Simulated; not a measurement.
CsAu (CsCl type, Pm-3m) at seven volumes, plane-wave PAW PBE, scaled uniformly. One row is withheld.

```
V (Å³/atom)  P (GPa)  gap on the k-mesh (eV)
-----------  -------  ----------------------
38.055             ?                       ?
39.310          0.74                    1.00
40.564          0.33                    1.04
41.819          0.00                    1.08
43.074         -0.28                    1.12
44.328         -0.52                    1.16
45.583         -0.72                    1.20
```

### Question
Fit the shown pressures and predict the withheld one.

### Answer
P = (3/2)B₀(x^(7/2) − x^(5/2))[1 + (3/4)(B′ − 4)(x − 1)] with x = (V₀/V)^(2/3). Least squares on the six rows gives V₀ = 41.815 Å³/atom, B₀ = 10.3 GPa, B′ = 4.87. At V = 38.055, x = 1.0648 and P = 1.22 GPa. The run itself gave 1.21 GPa.

### Question
Do the same for the gap.

### Answer
A parabola in y = ln(V/V₀) gives E_g = 1.08 + (1.3)y + (1)y² eV; at y = -0.0942 the fit, with its coefficients unrounded, gives 0.96 eV. The run gave 0.95 eV.

The workflow started from an entry of the Crystallography Open Database (COD, 293 K). Whether it is the stable phase at ambient conditions was not checked. Symmetry was held in the PBE relaxation; whether a distortion lowers the energy is not shown. Scalar-relativistic: spin–orbit coupling is off unless named, which matters more the heavier the elements.

Potentials: the later of the program's two PAW sets.
